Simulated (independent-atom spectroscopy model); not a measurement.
Electron backscattering and penetration of Pr₂In

Material: Pr₂In, density 7.206 g/cm³ (from a cell in the Crystallography Open Database). Simulated by single-scattering Monte Carlo in a thick homogeneous target (6000 tracks per energy, so values carry statistical noise): Dirac partial-wave elastic cross sections of free atoms and continuous slowing down by the Joy-Luo formula, without straggling or secondary electrons. Tracks are followed down to 3 % of the beam energy or 100 eV, whichever is larger.

Beam tilt 0° from the normal.

```csv
beam (keV),backscatter coefficient,mean exit energy / beam energy,depth holding 99 % of tracks (nm),median deposition depth (nm),radius holding 90 % of exits (nm)
2,0.42,0.73,47,13,21
7,0.42,0.74,260,74,130
25,0.43,0.75,1900,560,1000
```

Run: 1.1 s of CPU time on 1 thread of Intel(R) Xeon(R) Processor @ 2.60GHz (shared host), peak memory 0.87 GiB.
